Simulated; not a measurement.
CsSnBr3 (cubic perovskite)

```cif
data_Br3CsSn
_chemical_formula_sum 'Cs1 Sn1 Br3'
_space_group_name_H-M_alt 'Pm-3m'
_space_group_IT_number 221
_space_group_name_Hall '-P 4 2 3'
_cell_length_a 5.89642
_cell_length_b 5.89642
_cell_length_c 5.89642
_cell_angle_alpha 90.000
_cell_angle_beta 90.000
_cell_angle_gamma 90.000
loop_
_atom_site_label
_atom_site_type_symbol
_atom_site_symmetry_multiplicity
_atom_site_Wyckoff_symbol
_atom_site_fract_x
_atom_site_fract_y
_atom_site_fract_z
_atom_site_occupancy
Cs1 Cs 1 a 0.00000 0.00000 0.00000 1
Sn1 Sn 1 b 0.50000 0.50000 0.50000 1
Br1 Br 3 c 0.00000 0.50000 0.50000 1
```

Two coordinates are scanned: the volume, and the ratio of the stretch along z (the conventional c axis) to the stretch across it. Atoms keep their fractional coordinates.

All values below come from PBE (plane waves to 420 eV, PAW, scalar-relativistic). k mesh 6×6×6 (Γ-centred), Fermi-Dirac smearing 0.05 eV. Compression counts positive. CsSnBr3 was placed on the cubic-perovskite prototype, the structure it takes at about room temperature and above; on cooling it distorts to lower symmetry. CsSnBr3 was relaxed with its symmetry unable to fall.

Changes of σzz (GPa) from the point V/V₀ = 1.000, (c/a)/(c/a)₀ = 1.000 when one coordinate moves alone (two changes are said to add if the coupling is within 5 % of the smaller one, nearly so within 20 %):

```tsv
point	change
V/V₀ = 1.000, (c/a)/(c/a)₀ = 0.920	2.627
V/V₀ = 1.000, (c/a)/(c/a)₀ = 0.947	1.574
V/V₀ = 1.000, (c/a)/(c/a)₀ = 0.973	0.708
V/V₀ = 0.960, (c/a)/(c/a)₀ = 1.000	0.866
V/V₀ = 0.973, (c/a)/(c/a)₀ = 1.000	0.556
V/V₀ = 0.987, (c/a)/(c/a)₀ = 1.000	0.267
V/V₀ = 1.013, (c/a)/(c/a)₀ = 1.000	-0.248
V/V₀ = 1.027, (c/a)/(c/a)₀ = 1.000	-0.479
V/V₀ = 1.040, (c/a)/(c/a)₀ = 1.000	-0.693
V/V₀ = 1.000, (c/a)/(c/a)₀ = 1.027	-0.573
V/V₀ = 1.000, (c/a)/(c/a)₀ = 1.053	-1.031
V/V₀ = 1.000, (c/a)/(c/a)₀ = 1.080	-1.393
```

Question: Do the two effects add at V/V₀ = 1.027, (c/a)/(c/a)₀ = 1.080? Give the computed change.

Answer: The sum of the single changes is -0.479 + (-1.393) = -1.872; the calculation gives -1.692, so the coupling contributes 0.180 (over 20 % of the smaller single change, not additive).

Question: What is the change at V/V₀ = 0.973, (c/a)/(c/a)₀ = 0.973, where both move, and how far is it from the sum?

Answer: The sum of the single changes is 0.556 + (0.708) = 1.264; the calculation gives 1.351, so the coupling contributes 0.087 (under 20 % of the smaller single change, nearly additive).

(A scan under strain: stresses follow from slopes of the energy per volume, elastic moduli from its curvatures.)
